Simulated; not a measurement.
## Cs2CmCl6 (K2PtCl6-type structure)

Level of theory: DFT, PBE, scalar-relativistic, collinear spin; plane waves to 420 eV with PAW datasets, 4×4×4 k-mesh, Gaussian smearing of 0.05 eV. The datasets are the program's generated set soft_2.

```cif
data_structure
_symmetry_space_group_name_H-M 'P 1'
_symmetry_Int_Tables_number 1
_cell_length_a 7.6825
_cell_length_b 7.6825
_cell_length_c 7.6825
_cell_angle_alpha 60.000
_cell_angle_beta 60.000
_cell_angle_gamma 60.000
_cell_volume 320.62
loop_
_atom_site_label
_atom_site_type_symbol
_atom_site_fract_x
_atom_site_fract_y
_atom_site_fract_z
_atom_site_occupancy
Cs1 Cs 0.25000 0.25000 0.25000 1
Cs2 Cs 0.75000 0.75000 0.75000 1
Cm1 Cm 0.00000 0.00000 0.00000 1
Cl1 Cl 0.75831 0.24169 0.24169 1
Cl2 Cl 0.24169 0.75831 0.75831 1
Cl3 Cl 0.24169 0.75831 0.24169 1
Cl4 Cl 0.75831 0.24169 0.75831 1
Cl5 Cl 0.24169 0.24169 0.75831 1
Cl6 Cl 0.75831 0.75831 0.24169 1
```

The start was a prototype's sites filled with these elements, not a measured cell.

Magnetic state: ferromagnetic, site spin moments Cm 6.12; Cl -0.07 μB.

The cell above was scaled in volume, and the atoms were relaxed at each volume within its symmetry. Energies are counted from the cell above.

The cell is relaxed to zero pressure at this level.

| V (Å³/atom) | ΔE (meV/atom) | P from the stress (GPa) |
| --- | --- | --- |
| 33.665 | 2.94 | 0.54 |
| 34.199 | 1.45 | 0.37 |
| 34.912 | 0.31 | 0.17 |
| 35.624 | 0.00 | 0.00 |
| 36.337 | 0.41 | -0.16 |
| 37.049 | 1.44 | -0.28 |
| 38.118 | 3.95 | -0.44 |
| 39.187 | 7.43 | -0.55 |

Do the energies and the pressures agree? Compare −ΔE/ΔV between neighbouring points (1 meV/Å³ = 0.1602 GPa) with the mean of their pressures.

```json
{"interval (Å³/atom)": "33.66 to 34.20", "−ΔE/ΔV (GPa)": "0.4", "mean P (GPa)": "0.5"}
{"interval (Å³/atom)": "34.20 to 34.91", "−ΔE/ΔV (GPa)": "0.3", "mean P (GPa)": "0.3"}
{"interval (Å³/atom)": "34.91 to 35.62", "−ΔE/ΔV (GPa)": "0.1", "mean P (GPa)": "0.1"}
{"interval (Å³/atom)": "35.62 to 36.34", "−ΔE/ΔV (GPa)": "-0.1", "mean P (GPa)": "-0.1"}
{"interval (Å³/atom)": "36.34 to 37.05", "−ΔE/ΔV (GPa)": "-0.2", "mean P (GPa)": "-0.2"}
{"interval (Å³/atom)": "37.05 to 38.12", "−ΔE/ΔV (GPa)": "-0.4", "mean P (GPa)": "-0.4"}
{"interval (Å³/atom)": "38.12 to 39.19", "−ΔE/ΔV (GPa)": "-0.5", "mean P (GPa)": "-0.5"}
```
They differ by 0.02 GPa at most.

What do the two routes give for V0, B0 and B0′?

A third-order Birch–Murnaghan fit of the energies: V0 = 35.56 Å³/atom, B0 = 8.2 GPa, B0′ = 6.4. A polynomial of P in ln V, with B = −dP/d ln V at P = 0: V0 = 35.60 Å³/atom, B0 = 8.2 GPa, B0′ = 6.2.

B0·V0 = 8.2 GPa × 35.56 Å³ = 1.81 eV/atom sets the scale: near the minimum ΔE ≈ ½ B0 V0 x², with x = V/V0 − 1, and a pressure of 0.08 GPa squeezes the volume by about 1 %. At the ends of the curve: x = −5.3 % predicts 2.6 meV/atom and the run gives 2.9; x = +10.2 % predicts 9.4 meV/atom and the run gives 7.4. Compression costs more and expansion less than the parabola says, since the crystal stiffens as it shrinks; B0′ measures that.

For elements this heavy, spin–orbit coupling would shift levels and gaps; it isn't included here. Site moments are of spin, integrated over atomic spheres. Only parallel moments were tried, so the real magnetic order may be another.

The open shells may stand above their lowest state. The run is a metal.

Run times: 8 of the runs behind this (inputs of 9 atoms) took 43 to 67 s of wall time each (median 50 s), on 4 threads (processor not recorded). The program was a development build.
